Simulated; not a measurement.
K$_{2}$ZnI$_{4}$ in space group P2_1/m (No. 11; Pearson symbol mP14) under volume change, plane-wave PAW r²SCAN, shape and atoms relaxed at each volume.

```tsv
V (Å³/atom)	E − E(relaxed) (meV/atom)	P (GPa)	gap on the k-mesh (eV)
38.253	___	___	___
39.514	5.3	0.73	3.68
40.775	1.2	0.32	3.69
42.036	0.0	0.00	3.70
43.297	1.1	-0.26	3.71
44.558	3.9	-0.46	3.72
45.819	___	___	___
```

### Question
What belongs in the gaps?

### Answer

- 45.819, E − E(relaxed) (meV/atom): 8.2
- 45.819, P (GPa): -0.62
- 45.819, gap on the k-mesh (eV): 3.72
- 38.253, E − E(relaxed) (meV/atom): 13.0
- 38.253, P (GPa): 1.23
- 38.253, gap on the k-mesh (eV): 3.66

### Question
What does a third-order Birch–Murnaghan fit give for V₀, B₀ and B′?

### Answer
V₀ = 42.04 Å³/atom, B₀ = 9.6 GPa, B′ = 6.7.

### Question
How does the gap respond to pressure near equilibrium?

### Answer
dE_g/d ln V ≈ 0.3 eV, so dE_g/dP = −(dE_g/d ln V)/B₀ ≈ -32 meV/GPa (for the gap sampled on this mesh).

The first step of the workflow began from a Materials Project structure, measured or hypothetical; the Crystallography Open Database copy checked does not list it. Its standing as an ambient phase is unchecked. Symmetry was held in the r²SCAN relaxation; its stability against distortions is not shown here. Scalar-relativistic: spin–orbit coupling is off unless named, which matters more the heavier the elements.

Potentials: the later of the program's two PAW sets.
